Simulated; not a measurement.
A relaxation computed with an electronic-structure code, from input to last step.

```yaml
crystal:
  lattice:
    - [1.4762240523, 0.852298354, 6.8430473054]
    - [-1.4762240523, 0.852298354, 6.8430473054]
    - [0.0, -1.7045967079, 6.8430473054]
  atoms:
    - { symbol: Si, position: [0.4, 0.4, 0.4] }
    - { symbol: Si, position: [0.6, 0.6, 0.6] }
    - { symbol: "N", position: [0.0, 0.0, 0.0] }
    - { symbol: "N", position: [0.2095, 0.2095, 0.2095] }
    - { symbol: "N", position: [0.7905, 0.7905, 0.7905] }
basis:
  ecutwfc: 420
kpoints:
  mp_grid: { grid: [6, 6, 6] }
hamiltonian:
  xc: pbe
scf:
  occupations: { method: gaussian, width: 0.1 }
  lower_state_search: "off"
output:
  forces: true
  stress: true
  eigenvalues: true
relax:
  adjacent_minimum: "off"
  f_tol: 0.04
  max_steps: 70
  cell: { stress_tol: 0.4 }
```

```bash
dft run input.yaml --threads 1 --pin off --max-ram 2560MiB --backend cpu --events-out ev --progress --plain --runs-dir out
```

Method: DFT PBE, scalar-relativistic, plane waves, PAW.

Of 9 frames 9 are shown, positions in Å and forces in eV/Å; the SCF threshold varies from step to step. Steps run on the plane waves of an earlier cell, with a Pulay correction in the pressure. The basis is chosen afresh for the last frame, the zero of the energies, and at times for earlier ones too; energy and pressure step there, also at an unchanged geometry. The end is built of layers, and without a dispersion correction their distances are poorly fixed.

```xyz
5
Lattice="1.4762 0.8523 6.8430 -1.4762 0.8523 6.8430 0.0000 -1.7046 6.8430" Properties=species:S:1:pos:R:3:forces:R:3 pbc="T T T" step=1 free_energy_over_end_meV_per_atom=817.66 pressure_GPa=-33.76
Si    0.0000    0.0000    8.2117    0.0000    0.0000    3.9051
Si    0.0000    0.0000   12.3175    0.0000    0.0000   -3.9051
N     0.0000    0.0000    0.0000    0.0000    0.0000    0.0000
N     0.0000    0.0000    4.3009    0.0000    0.0000    5.6471
N     0.0000    0.0000   16.2283    0.0000    0.0000   -5.6471
5
Lattice="1.4753 0.8518 6.5100 -1.4753 0.8518 6.5100 0.0000 -1.7035 6.5100" Properties=species:S:1:pos:R:3:forces:R:3 pbc="T T T" step=2 free_energy_over_end_meV_per_atom=327.69 pressure_GPa=-28.79
Si    0.0000    0.0000    7.8307    0.0000    0.0000    3.6854
Si    0.0000    0.0000   11.6993    0.0000    0.0000   -3.6854
N     0.0000    0.0000    0.0000    0.0000    0.0000    0.0000
N     0.0000    0.0000    4.2516    0.0000    0.0000    4.3605
N     0.0000    0.0000   15.2784    0.0000    0.0000   -4.3605
5
Lattice="1.4171 0.8182 6.3158 -1.4171 0.8182 6.3158 0.0000 -1.6364 6.3158" Properties=species:S:1:pos:R:3:forces:R:3 pbc="T T T" step=3 free_energy_over_end_meV_per_atom=53.43 pressure_GPa=6.57
Si    0.0000    0.0000    7.7238    0.0000    0.0000   -1.9475
Si    0.0000    0.0000   11.2236    0.0000    0.0000    1.9475
N     0.0000    0.0000    0.0000    0.0000    0.0000    0.0000
N     0.0000    0.0000    4.3047    0.0000    0.0000   -0.9833
N     0.0000    0.0000   14.6427    0.0000    0.0000    0.9833
5
Lattice="1.4162 0.8177 6.6507 -1.4162 0.8177 6.6507 0.0000 -1.6353 6.6507" Properties=species:S:1:pos:R:3:forces:R:3 pbc="T T T" step=4 free_energy_over_end_meV_per_atom=0.14 pressure_GPa=2.43
Si    0.0000    0.0000    7.9816    0.0000    0.0000   -0.1171
Si    0.0000    0.0000   11.9704    0.0000    0.0000    0.1171
N     0.0000    0.0000    0.0000    0.0000    0.0000    0.0000
N     0.0000    0.0000    4.6448    0.0000    0.0000   -0.2430
N     0.0000    0.0000   15.3073    0.0000    0.0000    0.2430
5
Lattice="1.4176 0.8185 6.7278 -1.4176 0.8185 6.7278 0.0000 -1.6370 6.7278" Properties=species:S:1:pos:R:3:forces:R:3 pbc="T T T" step=5 free_energy_over_end_meV_per_atom=-1.19 pressure_GPa=-0.06
Si    0.0000    0.0000    8.0658    0.0000    0.0000    0.0204
Si    0.0000    0.0000   12.1176    0.0000    0.0000   -0.0204
N     0.0000    0.0000    0.0000    0.0000    0.0000    0.0000
N     0.0000    0.0000    4.7010    0.0000    0.0000    0.0769
N     0.0000    0.0000   15.4825    0.0000    0.0000   -0.0769
5
Lattice="1.4173 0.8183 6.8603 -1.4173 0.8183 6.8603 0.0000 -1.6365 6.8603" Properties=species:S:1:pos:R:3:forces:R:3 pbc="T T T" step=6 free_energy_over_end_meV_per_atom=-1.42 pressure_GPa=0.10
Si    0.0000    0.0000    8.2038    0.0000    0.0000   -0.1353
Si    0.0000    0.0000   12.3770    0.0000    0.0000    0.1353
N     0.0000    0.0000    0.0000    0.0000    0.0000    0.0000
N     0.0000    0.0000    4.8358    0.0000    0.0000   -0.0436
N     0.0000    0.0000   15.7451    0.0000    0.0000    0.0436
5
Lattice="1.4174 0.8183 6.9083 -1.4174 0.8183 6.9083 0.0000 -1.6367 6.9083" Properties=species:S:1:pos:R:3:forces:R:3 pbc="T T T" step=7 free_energy_over_end_meV_per_atom=-1.31 pressure_GPa=0.10
Si    0.0000    0.0000    8.2440    0.0000    0.0000    0.0830
Si    0.0000    0.0000   12.4810    0.0000    0.0000   -0.0830
N     0.0000    0.0000    0.0000    0.0000    0.0000    0.0000
N     0.0000    0.0000    4.8873    0.0000    0.0000    0.0124
N     0.0000    0.0000   15.8377    0.0000    0.0000   -0.0124
5
Lattice="1.4174 0.8183 6.9045 -1.4174 0.8183 6.9045 0.0000 -1.6366 6.9045" Properties=species:S:1:pos:R:3:forces:R:3 pbc="T T T" step=8 free_energy_over_end_meV_per_atom=-1.39 pressure_GPa=0.01
Si    0.0000    0.0000    8.2436    0.0000    0.0000    0.0014
Si    0.0000    0.0000   12.4699    0.0000    0.0000   -0.0014
N     0.0000    0.0000    0.0000    0.0000    0.0000    0.0000
N     0.0000    0.0000    4.8814    0.0000    0.0000   -0.0001
N     0.0000    0.0000   15.8321    0.0000    0.0000    0.0001
5
Lattice="1.4174 0.8183 6.9045 -1.4174 0.8183 6.9045 0.0000 -1.6366 6.9045" Properties=species:S:1:pos:R:3:forces:R:3 pbc="T T T" step=9 free_energy_over_end_meV_per_atom=0.00 pressure_GPa=-0.27
Si    0.0000    0.0000    8.2436    0.0000    0.0000    0.0020
Si    0.0000    0.0000   12.4699    0.0000    0.0000   -0.0020
N     0.0000    0.0000    0.0000    0.0000    0.0000    0.0000
N     0.0000    0.0000    4.8814    0.0000    0.0000    0.0006
N     0.0000    0.0000   15.8321    0.0000    0.0000   -0.0006
```

The start puts this composition into another compound's structure type, which needn't suit it. At the end the space group is R-3m (tolerance 0.05 Å).

The run took 16 s on 1 thread of Intel(R) Xeon(R) Platinum 8375C CPU @ 2.90GHz (Ice Lake) (shared host), peak memory 0.38 GiB.

The k mesh is coarse. 